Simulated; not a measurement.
Given:

Ti3AlC (anti-perovskite, Pm-3m), a = 4.179 Å, b = 4.179 Å, c = 4.179 Å, α = 90.00°, β = 90.00°, γ = 90.00°.

This is the PBE-relaxed structure.

**Question.** All from PBE (plane waves, PAW), unless another level is named. Give the electronic character.

**Answer.** metallic (no gap).

**Question.** Give the density of states at the Fermi level.

**Answer.** 0.57 states/eV per atom (mean over ±0.08 eV).

**Question.** What about the formation energy from the elements (no fitted shifts)?

**Answer.** -58 kJ/mol-atom.

The first step of the workflow began from a Materials Project structure, measured or hypothetical; the Crystallography Open Database copy checked does not list it. Its standing as an ambient phase is unchecked. The PBE relaxation kept the symmetry of its start; its stability against distortions is not shown here. No spin polarisation was allowed. The references are the lowest solids computed at this level, not always the standard phases.

Potentials: the later of the program's two PAW sets.
